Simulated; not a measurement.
A starting guess for GaAs:

```xyz
2
Lattice="0.0000 2.5529 2.5529 2.5529 0.0000 2.5529 2.5529 2.5529 0.0000" Properties=species:S:1:pos:R:3 pbc="T T T"
As     0.0000     0.0000     0.0000
Ga     2.5529     2.5529     2.5529
```

Task: What pressure does the unnamed program at the r²SCAN level (PAW) find here?

Result: 14.4 GPa.

Task: Cell and atoms are relaxed under the start's symmetry. What changes?

Result: The volume grows by 13.6 % and the energy changes by -90 meV/atom; space group Fm-3m. Structure at the end of this first relaxation, on a coarse k-mesh:
```xyz
2
Lattice="0.0000 2.6641 2.6641 2.6641 0.0000 2.6641 2.6641 2.6641 0.0000" Properties=species:S:1:pos:R:3 pbc="T T T"
As     0.0000     0.0000     0.0000
Ga     2.6641     2.6641     2.6641
```

The start of the workflow was typed in or built on a structure type; neither database checked (COD, Materials Project) lists it. It is not the phase usual at ambient conditions (space group No. 216). Symmetry was held in the r²SCAN relaxation; whether a distortion lowers the energy is not shown.

Potentials: the later of the program's two PAW sets.
